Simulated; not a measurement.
A generated cell, not matched to a known phase here, of MgSe: F-43m (No. 216), cF8, zinc blende type; a = 5.995 Å, b = 5.995 Å, c = 5.995 Å, α = 90.00°, β = 90.00°, γ = 90.00°; Se 4c (0.250, 0.250, 0.250); Mg 4a (0.000, 0.000, 0.000). These are PBE (plane waves to 420 eV, PAW, scalar-relativistic) values and carry that method's errors. Element references, the lowest calculated here: Mg (P6₃/mmc), Se (P3₁21).

Question: What is the computed formation energy of this F-43m form of MgSe from the elements (PBE)?

Answer: -1.25 eV/atom.

A lower structure of this composition may exist. Known forms of MgSe include space group No. 225.

Static energies, no anion corrections, no zero-point energy. Values are rounded to 0.01 eV/atom. Not shown to be the ambient phase of their composition (a lower form may be missing, and a cell relaxed within its start's symmetry can be a saddle point): MgSe (F-43m). The compounds carry no spin polarisation.
